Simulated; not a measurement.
ScTi$_{3}$N:
```yaml
crystal:
  lattice:
    - [4.19688, 0.00000, 0.00000]
    - [0.00000, 4.19688, 0.00000]
    - [0.00000, 0.00000, 4.19688]
  atoms:
    - { symbol: Sc, position: [0.00000, 0.00000, 0.00000] }
    - { symbol: Ti, position: [0.00000, 0.50000, 0.50000] }
    - { symbol: Ti, position: [0.50000, 0.00000, 0.50000] }
    - { symbol: Ti, position: [0.50000, 0.50000, 0.00000] }
    - { symbol: N, position: [0.50000, 0.50000, 0.50000] }
```

Relaxed with PBEsol. Special points in fractions of this cell's reciprocal vectors: Γ (0.000, 0.000, 0.000); X (0.000, 0.500, 0.000); M (0.500, 0.500, 0.000); R (0.500, 0.500, 0.500).

Problem. List the band energies nearest the Fermi level at these points for plane-wave PAW PBEsol.

Solution. In eV from the Fermi level; about four levels below and three above (degenerate sets whole), none deeper than 8.9 eV; points with the same levels are listed once.

```
k                          below           above
-  -----------------------------  --------------
Γ  -2.32 -2.32 -1.61 -1.61 -1.61  1.03 1.03 1.03
X        -0.75 -0.41 -0.41 -0.15  1.04 1.80 1.80
M        -0.44 -0.17 -0.17 -0.16  0.51 0.60 0.60
R        -2.21 -0.83 -0.83 -0.83  0.64 0.64 0.64
```

Space group Pm-3m (anti-perovskite). The start of the workflow was typed in or built on a structure type; neither database checked (COD, Materials Project) lists it. Whether it is the stable phase at ambient conditions was not checked. The PBEsol relaxation kept the symmetry of its start; whether a distortion lowers the energy is not shown. The workflow began spin-polarised and lost its moments.

Potentials: the earlier of the program's two PAW sets. The files were generated under PBE; for other functionals the program regenerates the frozen cores, and for LDA and PBEsol the local potential too.
